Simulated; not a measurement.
LuSe2 in the CdCl2-type structure

The computed numbers are results of PBE, scalar-relativistic (no spin polarisation) in a plane-wave PAW code at 420 eV, Γ-centred 10×10×10 mesh, 0.05 eV Gaussian smearing. The datasets are the program's generated set soft_2.

```xyz
3
Lattice="2.0454 1.1809 5.8885 -2.0454 1.1809 5.8885 0.0000 -2.3618 5.8885" Properties=species:S:1:pos:R:3 pbc="T T T"
Lu    0.0000    0.0000    0.0000
Se    0.0000    0.0000    4.4053
Se    0.0000    0.0000   13.2601
```

The structure was built from a prototype; whether the compound forms in it isn't claimed.

The cell above was scaled in volume, and shape and atoms were relaxed at each volume within its symmetry. Energies are counted from the cell above.

The cell is relaxed to zero pressure at this level.

| V (Å³/atom) | ΔE (meV/atom) | P (GPa) |
| --- | --- | --- |
| 26.88 | 3.4 | 1.14 |
| 27.31 | 1.1 | 0.61 |
| 27.88 | 0.0 | 0.17 |
| 28.45 | 0.0 | 0.00 |
| 29.02 | 0.4 | -0.22 |
| 29.58 | 1.8 | -0.53 |
| 30.44 | 4.8 | -0.61 |
| 31.29 | 8.0 | -0.60 |

**Question.** Can a bulk modulus be trusted from these points?

**Answer.** No. The energies are smooth (scatter 0.12 meV/atom), but the pressures don't fall steadily as the cell grows, and the fit's B0′ of 13.4 is out of the usual range: the curve is too flat or too lopsided over this range, as for soft or weakly bound crystals, and a third-order form can't fix it.

The fit puts its minimum at 28.24 Å³/atom, 0.7 % under the cell above, so zero pressure fixes the volume only loosely here.

Scalar-relativistic only: spin–orbit splittings of the heavy atoms' levels are missing. The cell is a metal with an odd number of electrons, and spin polarisation wasn't tried. The structure is layered, and this functional has no dispersion term, so the layers' spacing is poorly fixed, often too long, and so is what hangs on it.

Wall time of the runs with 3 atoms in the input, where recorded: PBE single point, 45 s; PBE fixed-volume relaxation (7 runs), 43 to 72 s each. They ran on 2 threads of Arm Neoverse V2. Launch command: `dft run input.yaml --threads 2 --pin off --max-ram 2662MiB --backend cpu --events-out ev --progress --plain --runs-dir out`. The times give a sense of scale, and aren't a controlled comparison. The hosts were shared, so the times are rough. The program was a development build.
